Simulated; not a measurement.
A run. Input:

Input:
```yaml
crystal:
  lattice:
    - [2.4648665829, 0.0, 0.0]
    - [-1.2324332914, 2.1346370777, 0.0]
    - [0.0, 0.0, 6.7551251669]
  atoms:
    - { symbol: C, position: [0.0, 0.0, 0.25] }
    - { symbol: C, position: [0.0, 0.0, 0.75] }
    - { symbol: C, position: [0.3333333333, 0.6666666667, 0.25] }
    - { symbol: C, position: [0.6666666667, 0.3333333333, 0.75] }
kpoints:
  mp_grid: { grid: [19, 19, 6] }
  band_path:
    path:
      - [[0.0, 0.0, 0.0], [0.5, 0.0, 0.0], [0.3333333333, 0.3333333333, 0.0], [0.0, 0.0, 0.0], [0.0, 0.0, 0.5], [0.5, 0.0, 0.5], [0.3333333333, 0.3333333333, 0.5], [0.0, 0.0, 0.5]]  # Γ-M-K-Γ-A-L-H-A
      - [[0.5, 0.0, 0.5], [0.5, 0.0, 0.0]]  # L-M
      - [[0.3333333333, 0.3333333333, 0.5], [0.3333333333, 0.3333333333, 0.0]]  # H-K
    npoints: 12
basis: { xc_grid: 2 }
hamiltonian:
  xc: pbe
  dispersion: d3bj
  pseudopotentials: { kind: paw }
scf:
  n_extra_bands: 8
  convergence: { dr2_threshold: 0.0000000001 }
  occupations: { method: gaussian, width: 0.05 }
checkpoint: { write: metal.run }
output:
  forces: true
  stress: true
  eigenvalues: true
  cutoff_correction: 700 eV
  dos:
    e_range: [-15.0, 12.0]
    de: 0.05
    nscf_kmesh: { grid: [29, 29, 9] }
    projected: { site_lists: { cell: [C] } }
```

Output (shortened):

```
Pseudopotential: C, paw, valence charge 4
Functional definition: PBE
Crystal: 4 atoms, lattice volume = 35.543 Å³
Basis set: ecut = 420 eV, 665 PW (Γ), exchange–correlation on 36×36×96 points (8 copies of the dense FFT grid, shifted against one another)
Bands: 16, of which v1, the nominal top of the filled ones, is band 8 counted from 1 (7 counted from 0)
Symmetry: 24 space group operations
Space group: P63/mmc (ITA 194), of the structure as read, at distance tolerance 3.3e-5 Å
k-points: 160 of 2166
SCF iter   1: F=—  HF=-1004.339667 eV  |F-HF|=—  |Δ(HF+E_count)|=         —  Δρ=2.54e-3  dr2=1.94e-3  ethr=1.77e-3  ⟨swp⟩=5.0  Hψ=11978  notcnv=0  defer=173
preconditioner: auto → none
SCF iter   2: F=—  HF=-1004.340535 eV  |F-HF|=—  |Δ(HF+E_count)|=   8.68e-4  Δρ=1.25e-3  dr2=4.20e-4  ethr=1.22e-5  ⟨swp⟩=2.6  Hψ=4905  notcnv=0  defer=277
SCF iter   3: F=—  HF=-1004.340674 eV  |F-HF|=—  |Δ(HF+E_count)|=   1.39e-4  Δρ=1.79e-4  dr2=5.79e-6  ethr=2.62e-6  ⟨swp⟩=2.1  Hψ=3296  notcnv=0  defer=277
SCF iter   4: F=—  HF=-1004.340698 eV  |F-HF|=—  |Δ(HF+E_count)|=   2.40e-5  Δρ=5.89e-5  dr2=3.51e-7  ethr=3.62e-8  ⟨swp⟩=2.4  Hψ=3309  notcnv=0  defer=277
SCF iter   5: F=—  HF=-1004.340700 eV  |F-HF|=—  |Δ(HF+E_count)|=   1.44e-6  Δρ=4.43e-6  dr2=4.93e-9  ethr=2.19e-9  ⟨swp⟩=2.1  Hψ=3281  notcnv=0  defer=277
SCF iter   6: F=—  HF=-1004.340700 eV  |F-HF|=—  |Δ(HF+E_count)|=  2.48e-10  Δρ=1.07e-6  dr2=2.37e-10  ethr=3.08e-11  ⟨swp⟩=2.8  Hψ=3391  notcnv=0  defer=277
SCF iter   7: F=-1004.340700 eV  HF=-1004.340700 eV  |F-HF|=8.64e-12  |Δ(HF+E_count)|=  1.38e-10  Δρ=2.22e-7  dr2=1.35e-11  ethr=1.00e-12  ⟨swp⟩=8.8  Hψ=11185  notcnv=0
SCF 1 converged in 7 iterations: F = -1004.340700 eV  dr2 = 1.35e-11
NSCF: frozen V_eff on 111 k-points
NSCF: frozen V_eff on 425 k-points
SCF converged after 7 iterations
Free energy (F): -1004.340700 eV
Harris-Foulkes:  -1004.340700 eV  (|F-HF|=8.64e-12)
Internal energy: -1004.340700 eV  (E = F + TS)
E sigma→0 (E₀):  -1004.340700 eV
Estimated correction to a cutoff of 700 eV: -0.014012 eV
Fermi energy:    6.949065 eV
--- Per-component energies (eV) ---
  E_band       = -35.493439
  E_kinetic    = 363.787559
  E_local      = -618.104623  (includes V_loc(G=0)·N_el)
  E_nonlocal   = 109.226420
  E_hartree    = 187.324786
  E_xc         = -192.077199
  E_vxc        = -237.830429  (∫ρ·V_xc dr)
  E_paw        = -397.382500  (= ΣΔE_a)
  E_vpaw       = -27.221895  (= ΣTr[D̂ρ^β])
  E_aug_tail   = 0.000031  (compensation charges beyond the density's cutoff)
  E_ewald      = -456.494693
  E_disp       = -0.620479  (pairwise vdW)
  E_smearing   =  0.000000  (= −TS)
  E_closure    =  0.000000  (closes the sum)
  Σ components = -1004.340700   (vs F -1004.340700, Δ=0.00e0)
  [band-id]    e_kinetic+e_local+e_nonlocal+2·e_hartree+e_vxc+e_vpaw+e_augmentation_tail = -35.493367   (vs E_band -35.493439, Δ=7.16e-5)
--- Forces (eV/Å), atoms counted from 1 ---
  atom   1  C      0.00000000     0.00000000     0.00000000
  atom   2  C      0.00000000     0.00000000     0.00000000
  atom   3  C      0.00000000     0.00000000     0.00000000
  atom   4  C      0.00000000     0.00000000     0.00000000
  max |Σ_I F_I| component: 1.11e-16 eV/Å
--- Stress (GPa, compression-positive) ---
        0.030884       0.000000       0.000000
        0.000000       0.030884       0.000000
        0.000000       0.000000      -0.019485
  P = ⅓ Tr σ = 0.0141 GPa (0.141 kbar)
--- Band table (eV; the first three rows and the last of 160) ---
  k-point 0: bands = ["-12.7385", "-12.4535", "-1.5815", "0.3189", "3.8882", "3.8882", "3.9048", "3.9048", "11.1413", "15.2520", "15.2520", "15.2992", "15.2992", "17.3066", "18.2599", "18.4612"]
  k-point 1: bands = ["-12.7205", "-12.4738", "-1.4737", "0.1629", "3.8894", "3.8894", "3.9037", "3.9037", "11.4729", "15.2552", "15.2552", "15.2963", "15.2963", "16.6645", "18.2689", "18.4443"]
  k-point 2: bands = ["-12.6706", "-12.5283", "-1.1688", "-0.2334", "3.8926", "3.8926", "3.9006", "3.9006", "12.3919", "15.2586", "15.2628", "15.2628", "15.2870", "15.2870", "18.3006", "18.4026"]
  k-point 159: bands = ["-6.1225", "-6.1225", "-5.3012", "-5.3012", "-3.5136", "-3.5136", "6.3923", "6.3923", "7.4226", "7.4226", "17.1318", "17.1318", "20.4225", "20.4225", "21.2287", "21.2287"]
```

Cost: around 27 core-seconds (rough) on shared cores.

Space group P6_3/mmc (graphite). Symmetry was held in the PBE+D3(BJ) relaxation. Graphite is a semimetal, but the 19×19×6 mesh misses the K–H line, where the valence and conduction bands meet. The SCF therefore sees a 0.42 eV gap, an artefact of the mesh: the smearing term vanishes, and the printed Fermi energy lies within that false gap.

Potentials: the later of the program's two PAW sets.

The program is a plane-wave DFT code.
